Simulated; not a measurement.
Unnamed-code input:

Unnamed-code input:
```yaml
crystal:
  lattice:
    - [5.7241406042, 0.0, 0.0]
    - [0.0, 5.7241406042, 0.0]
    - [0.0, 0.0, 5.7241406042]
  atoms:
    - { symbol: Mg, position: [0.0, 0.0, 0.0] }
    - { symbol: Mg, position: [0.5, 0.5, 0.5] }
    - { symbol: Mg, position: [0.25, 0.0, 0.5] }
    - { symbol: Mg, position: [0.75, 0.0, 0.5] }
    - { symbol: Mg, position: [0.5, 0.25, 0.0] }
    - { symbol: Mg, position: [0.5, 0.75, 0.0] }
    - { symbol: Mg, position: [0.0, 0.5, 0.25] }
    - { symbol: Mg, position: [0.0, 0.5, 0.75] }
kpoints:
  mp_grid: { grid: [7, 7, 7] }
basis: { xc_grid: 2 }
hamiltonian:
  xc: pbe
  pseudopotentials: { kind: paw }
scf:
  occupations: { method: gaussian, width: 0.1 }
relax:
  f_tol: 0.01
  max_steps: 60
  cell: { stress_tol: 0.008 }
output: { eigenvalues: true }
```

Output (shortened):

```
Relaxation: its limit of steps is 60 (relax.max_steps)
Pseudopotentials: kind: paw
Pseudopotential: Mg, paw, valence charge 10
Functional definition: PBE
Crystal: 8 atoms, lattice volume = 187.556 Å³
Basis set: ecut = 420 eV, 3743 PW (Γ), exchange–correlation on 80×80×80 points (8 copies of the dense FFT grid, shifted against one another)
Bands: 48, of which v1, the nominal top of the filled ones, is band 40 counted from 1 (39 counted from 0)
Symmetry: 48 space group operations
Space group: Pm-3n (ITA 223), of the structure as read, at distance tolerance 5.7e-5 Å
k-points: 20 of 343
Initial wavefunctions: pseudopotential atomic-orbital guess
Eigensolver: davidson
Functional: x = pbe(κ = 0.804, μ = 0.2195149727645171), c = pbe(β = 0.06672455060314922)
SCF iter   1: F=—  HF=-15390.062509 eV  |F-HF|=—  |Δ(HF+E_count)|=         —  Δρ=6.28e-4  dr2=1.22e-3  ethr=1.77e-3  ⟨swp⟩=9.8  Hψ=4644  notcnv=0  defer=1
all-band conjugate gradients solve this SCF's bands
preconditioner: auto → Kerker (q_TF=auto, 2.367 Å⁻¹)
SCF iter   2: F=—  HF=-15390.062502 eV  |F-HF|=—  |Δ(HF+E_count)|=   7.16e-6  Δρ=4.49e-4  dr2=6.54e-4  ethr=1.52e-6  ⟨swp⟩=2.0  Hψ=1460  notcnv=0  defer=1
SCF iter   3: F=—  HF=-15390.062390 eV  |F-HF|=—  |Δ(HF+E_count)|=   1.12e-4  Δρ=8.09e-5  dr2=2.68e-5  ethr=8.17e-7  ⟨swp⟩=2.0  Hψ=1090  notcnv=0  defer=1
SCF iter   4: F=—  HF=-15390.062372 eV  |F-HF|=—  |Δ(HF+E_count)|=   1.79e-5  Δρ=2.93e-5  dr2=2.40e-6  ethr=3.34e-8  ⟨swp⟩=2.2  Hψ=1182  notcnv=0  defer=1
SCF iter   5: F=—  HF=-15390.062372 eV  |F-HF|=—  |Δ(HF+E_count)|=   2.36e-7  Δρ=7.17e-6  dr2=1.92e-7  ethr=3.00e-9  ⟨swp⟩=2.0  Hψ=1611  notcnv=0  defer=1
SCF iter   6: F=-15390.062371 eV  HF=-15390.062371 eV  |F-HF|=7.14e-9  |Δ(HF+E_count)|=   7.10e-8  Δρ=2.44e-6  dr2=1.86e-8  ethr=1.25e-10  ⟨swp⟩=8.6  Hψ=3630  notcnv=0
SCF 1 converged in 6 iterations: F = -15390.062371 eV  dr2 = 1.86e-8
relax step   1: F+E_penalty+E_count = -15390.06237145 eV  Δ(F+E_penalty+E_count) = +0.000e0 eV  max|allowed force component| = 1.068e-17 eV/Å  Δτ_max = 0.0000 Å  P = +0.070 GPa  Ω = 187.556 Å³  (6 SCF iters, dr2 threshold 1.00e-7 eV, accepted)
density extrapolation: transplant  |δρ|_rms = 1.270e-2 e/Å³  SAD shift = 2.451e-3 e/Å³
Crystal: 8 atoms, lattice volume = 187.906 Å³
Initial density: handed on by an earlier stage of this run
Initial wavefunctions: those handed on with the density
iter 1 solved again at ethr=2.54e-10 eV; its pass at ethr=3.10e-3 eV (dr2=2.03e-7 eV) is discarded
SCF iter   1: F=—  HF=-15390.062445 eV  |F-HF|=—  |Δ(HF+E_count)|=         —  Δρ=1.07e-5  dr2=2.56e-7  ethr=2.54e-10  ⟨swp⟩=3.2  Hψ=4978  notcnv=0
preconditioner: auto → Kerker (q_TF=auto, 2.366 Å⁻¹)
SCF iter   2: F=—  HF=-15390.062448 eV  |F-HF|=—  |Δ(HF+E_count)|=   3.23e-6  Δρ=9.00e-6  dr2=1.80e-7  ethr=2.54e-10  ⟨swp⟩=2.0  Hψ=1769  notcnv=0
SCF iter   3: F=—  HF=-15390.062448 eV  |F-HF|=—  |Δ(HF+E_count)|=   2.85e-7  Δρ=3.18e-6  dr2=2.66e-8  ethr=2.25e-10  ⟨swp⟩=2.0  Hψ=1117  notcnv=0
SCF iter   4: F=-15390.062448 eV  HF=-15390.062448 eV  |F-HF|=1.42e-9  |Δ(HF+E_count)|=   8.43e-9  Δρ=1.04e-6  dr2=3.07e-9  ethr=1.53e-11  ⟨swp⟩=4.0  Hψ=2814  notcnv=0
SCF 2 converged in 4 iterations: F = -15390.062448 eV  dr2 = 3.07e-9
relax step   2: F+E_penalty+E_count = -15390.06244809 eV  Δ(F+E_penalty+E_count) = -7.664e-5 eV  max|allowed force component| = 1.135e-17 eV/Å  Δτ_max = 0.0000 Å  P = +0.006 GPa  Ω = 187.906 Å³  energy of the carried Pulay correction = -6.742e-6 eV  (4 SCF iters, dr2 threshold 1.22e-8 eV, accepted)
Crystal: 8 atoms, lattice volume = 187.906 Å³
Initial wavefunctions: pseudopotential atomic-orbital guess (no wavefunctions were taken with the density)
iter 1 solved again at ethr=7.81e-9 eV; its pass at ethr=3.10e-3 eV (dr2=6.25e-6 eV) is discarded
SCF iter   1: F=—  HF=-15390.062440 eV  |F-HF|=—  |Δ(HF+E_count)|=         —  Δρ=3.39e-5  dr2=4.70e-8  ethr=7.81e-9  ⟨swp⟩=3.9  Hψ=7013  notcnv=0
preconditioner: auto → Kerker (q_TF=auto, 2.366 Å⁻¹)
SCF iter   2: F=—  HF=-15390.062451 eV  |F-HF|=—  |Δ(HF+E_count)|=   1.06e-5  Δρ=1.72e-5  dr2=1.39e-8  ethr=5.87e-11  ⟨swp⟩=2.0  Hψ=1769  notcnv=0
SCF iter   3: F=—  HF=-15390.062453 eV  |F-HF|=—  |Δ(HF+E_count)|=   2.13e-6  Δρ=1.81e-6  dr2=5.18e-10  ethr=1.74e-11  ⟨swp⟩=3.0  Hψ=1779  notcnv=0
SCF iter   4: F=—  HF=-15390.062453 eV  |F-HF|=—  |Δ(HF+E_count)|=   1.98e-8  Δρ=2.97e-7  dr2=1.01e-10  ethr=1.00e-12  ⟨swp⟩=2.0  Hψ=1480  notcnv=0
SCF iter   5: F=—  HF=-15390.062453 eV  |F-HF|=—  |Δ(HF+E_count)|=  3.64e-11  Δρ=7.26e-8  dr2=1.43e-11  ethr=1.00e-12  ⟨swp⟩=1.0  Hψ=960  notcnv=0
SCF iter   6: F=-15390.062453 eV  HF=-15390.062453 eV  |F-HF|=5.46e-12  |Δ(HF+E_count)|=  7.28e-12  Δρ=2.34e-8  dr2=3.25e-13  ethr=1.00e-12  ⟨swp⟩=5.2  Hψ=3547  notcnv=0
SCF 3 converged in 6 iterations: F = -15390.062453 eV  dr2 = 3.25e-13
relax step   3: F+E_penalty+E_count = -15390.06245269 eV  Δ(F+E_penalty+E_count) = -4.603e-6 eV  max|allowed force component| = 1.182e-17 eV/Å  Δτ_max = 0.0000 Å  P = +0.006 GPa  Ω = 187.906 Å³  stress off target by 6.42e-3 GPa  SCF on the basis re-selected at this cell (its energy is not comparable with the rows above)  (6 SCF iters)
basis re-selected at this cell: Δ(F+E_penalty+E_count) = -4.603e-6 eV, ΔP =  0.000 GPa vs the last step
the relaxation is at rest under the 48 symmetry operations that the run kept from its start: a minimum is not shown …
SCF converged after 6 iterations
Free energy (F): -15390.062453 eV
Harris-Foulkes:  -15390.062453 eV  (|F-HF|=5.46e-12)
Internal energy: -15390.037079 eV  (E = F + TS)
E sigma→0 (E₀):  -15390.049766 eV
Entropy (-TS):   -0.025373 eV (-3.172 meV/atom)
Fermi energy:    5.374340 eV
--- Per-component energies (eV) ---
  E_band       = -2875.939123
  E_kinetic    = 597.870373
  E_local      = -13061.161439  (includes V_loc(G=0)·N_el)
  E_nonlocal   = 765.933632
  E_hartree    = 4670.309577
  E_xc         = -226.725382
  E_vxc        = -292.463074  (∫ρ·V_xc dr)
  E_paw        = -2340.454221  (= ΣΔE_a)
  E_vpaw       = -226.737700  (= ΣTr[D̂ρ^β])
  E_aug_tail   = -0.000029  (compensation charges beyond the density's cutoff)
  E_ewald      = -5795.809590
  E_smearing   = -0.025373  (= −TS)
  E_closure    = 0.000000  (closes the sum)
  Σ components = -15390.062453   (vs F -15390.062453, Δ=0.00e0)
  [band-id]    e_kinetic+e_local+e_nonlocal+2·e_hartree+e_vxc+e_vpaw+e_augmentation_tail = -2875.939084   (vs E_band -2875.939123, Δ=3.92e-5)
--- Forces (eV/Å), atoms counted from 1 ---
  atom   1  Mg     0.00000000     0.00000000     0.00000000
  atom   2  Mg     0.00000000     0.00000000     0.00000000
  atom   3  Mg     0.00000000     0.00000000     0.00000000
  atom   4  Mg     0.00000000     0.00000000     0.00000000
  atom   5  Mg     0.00000000     0.00000000     0.00000000
  atom   6  Mg     0.00000000     0.00000000     0.00000000
  atom   7  Mg     0.00000000     0.00000000     0.00000000
  atom   8  Mg     0.00000000     0.00000000     0.00000000
  max |Σ_I F_I| component: 1.60e-17 eV/Å
--- Stress (GPa, compression-positive) ---
        0.006417       0.000000       0.000000
        0.000000       0.006417       0.000000
        0.000000       0.000000       0.006417
  P = ⅓ Tr σ = 0.0064 GPa (0.064 kbar)
  The stress holds the Pulay correction. Without it, at fixed plane waves, as pw.x and ABINIT print it: P = 0.0033 GPa
  The stress includes an estimate of the error left by incomplete SCF convergence (largest component  0.0000 GPa; it does not cover the PAW one-centre terms).
--- Band table (eV; the first three rows and the last of 20) ---
  k-point 0: bands = ["-70.5938", "-70.5932", "-70.5932", "-70.5890", "-70.5890", "-70.5890", "-70.4731", "-70.4730", "-37.3750", "-37.3750", "-37.3721", "-37.3512", "-37.3512", "-37.3512", "-37.3441", "-37.3441", "-37.3441", "-37.3427", "-37.3427", "-37.3427", "-37.3408", "-37.3408", "-37.3408", "-37.3204", "-37.3204", "-37.3204", "-37.2261", "-37.2261", "-37.2261", "-37.2260", "-37.2260", "-37.2260", "-1.3697", "3.0547", "3.0547", "3.0604", "3.1883", "3.1883", "3.1883", "6.9272", "6.9272", "6.9839", "6.9839", "6.9839", "7.5230", "7.5230", "7.5230", "8.0630"]
  k-point 1: bands = ["-70.5938", "-70.5932", "-70.5930", "-70.5892", "-70.5890", "-70.5890", "-70.4731", "-70.4730", "-37.3749", "-37.3739", "-37.3707", "-37.3511", "-37.3511", "-37.3507", "-37.3444", "-37.3444", "-37.3443", "-37.3426", "-37.3424", "-37.3424", "-37.3410", "-37.3410", "-37.3409", "-37.3231", "-37.3204", "-37.3204", "-37.2262", "-37.2261", "-37.2261", "-37.2261", "-37.2260", "-37.2260", "-1.2755", "1.9538", "3.1447", "3.1484", "3.2757", "3.2757", "4.4327", "6.1379", "6.2642", "6.2787", "6.2787", "7.4339", "7.6005", "7.6005", "7.6107", "8.8558"]
  k-point 2: bands = ["-70.5936", "-70.5933", "-70.5925", "-70.5898", "-70.5890", "-70.5890", "-70.4731", "-70.4730", "-37.3748", "-37.3737", "-37.3638", "-37.3508", "-37.3508", "-37.3494", "-37.3450", "-37.3449", "-37.3449", "-37.3423", "-37.3420", "-37.3420", "-37.3412", "-37.3412", "-37.3412", "-37.3305", "-37.3204", "-37.3204", "-37.2264", "-37.2263", "-37.2261", "-37.2261", "-37.2259", "-37.2259", "-0.9937", "0.9526", "3.4124", "3.4158", "3.5367", "3.5367", "5.2039", "5.2691", "5.3708", "5.3708", "6.0560", "7.7559", "7.8342", "7.8342", "7.8737", "9.5878"]
  k-point 19: bands = ["-70.5917", "-70.5916", "-70.5916", "-70.5907", "-70.5907", "-70.5907", "-70.4731", "-70.4731", "-37.3541", "-37.3541", "-37.3538", "-37.3483", "-37.3482", "-37.3462", "-37.3462", "-37.3449", "-37.3443", "-37.3437", "-37.3437", "-37.3424", "-37.3424", "-37.3422", "-37.3422", "-37.3406", "-37.3406", "-37.3406", "-37.2264", "-37.2263", "-37.2263", "-37.2263", "-37.2263", "-37.2263", "1.1366", "1.7708", "1.7708", "1.7813", "2.4021", "2.4021", "2.4167", "3.0337", "9.0232", "9.0390", "9.0390", "9.4584", "9.4584", "9.5039", "9.5039", "10.1178"]
  band table: 48 of 48 bands, residual norms ≤ 1.0e-3 eV
--- Relaxed structure (2 steps of the walk, 2 accepted, 1 SCFs on fresh bases) ---
  F+E_penalty+E_count = -15390.06245269 eV   max|allowed force component| = 1.182e-17 eV/Å   (the final SCF, on the basis selected at the relaxed cell)
to start a new deck from the relaxed geometry:
  cell:  # Å, volume = 187.9062 Å³
    - [5.727701508896296, 0.0, 0.0]
    - [0.0, 5.727701508896296, 0.0]
    - [0.0, 0.0, 5.727701508896296]
  atoms:
    - { symbol: Mg, position: [0.0, 0.0, 0.0] }
    - { symbol: Mg, position: [0.49999999999999994, 0.49999999999999994, 0.49999999999999994] }
    - { symbol: Mg, position: [0.24999999999999997, 0.0, 0.49999999999999994] }
    - { symbol: Mg, position: [0.75, 0.0, 0.49999999999999994] }
    - { symbol: Mg, position: [0.49999999999999994, 0.24999999999999997, 0.0] }
    - { symbol: Mg, position: [0.49999999999999994, 0.75, 0.0] }
    - { symbol: Mg, position: [0.0, 0.49999999999999994, 0.24999999999999997] }
    - { symbol: Mg, position: [0.0, 0.49999999999999994, 0.75] }
```

Cost: very roughly 24 core-seconds on shared cores.

The start of the workflow was typed in or built on a structure type; neither database checked (COD, Materials Project) lists it. It is not the phase usual at ambient conditions (space group No. 194). Symmetry was held in the PBE relaxation; its stability against distortions is not shown here.

Potentials: the later of the program's two PAW sets.

The unnamed code is a plane-wave DFT program.
